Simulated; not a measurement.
A starting guess for Ru:

```xyz
8
Lattice="2.7000 0.0000 0.0000 -1.3500 2.3383 0.0000 0.0000 0.0000 17.6000" Properties=species:S:1:pos:R:3 pbc="T T T"
Ru     0.0000     0.0000    12.1000
Ru     0.0000     1.5588    14.3000
Ru     1.3500     0.7794    16.5000
Ru     0.0000     1.5588     1.1000
Ru     1.3500     0.7794     3.3000
Ru     0.0000     0.0000     5.5000
Ru     0.0000     1.5588     7.7000
Ru     1.3500     0.7794     9.9000
```

Problem. What pressure and largest force component does r²SCAN (plane waves, PAW) find here?

Solution. -7.9 GPa and 0.48 eV/Å.

Problem. Cell and atoms are relaxed under the start's symmetry. What changes?

Solution. The volume shrinks by 2.5 % and the energy changes by -14 meV/atom; space group P-3m1. Structure at the end of this first relaxation, on a coarse k-mesh:
```xyz
8
Lattice="2.6844 0.0000 0.0000 -1.3422 2.3248 0.0000 0.0000 0.0000 17.3663" Properties=species:S:1:pos:R:3 pbc="T T T"
Ru     0.0000     0.0000    11.9477
Ru     0.0000     1.5498    14.1566
Ru     1.3422     0.7749    16.3151
Ru     0.0000     1.5498     1.0512
Ru     1.3422     0.7749     3.2097
Ru     0.0000     0.0000     5.4186
Ru     0.0000     1.5498     7.5841
Ru     1.3422     0.7749     9.7822
```

The start of the workflow was typed in or built on a structure type; neither database checked (COD, Materials Project) lists it. It is not the phase usual at ambient conditions (space group No. 194). The r²SCAN relaxation kept the symmetry of its start; whether a distortion lowers the energy is not shown. The run is not spin-polarised.

Potentials: the later of the program's two PAW sets.
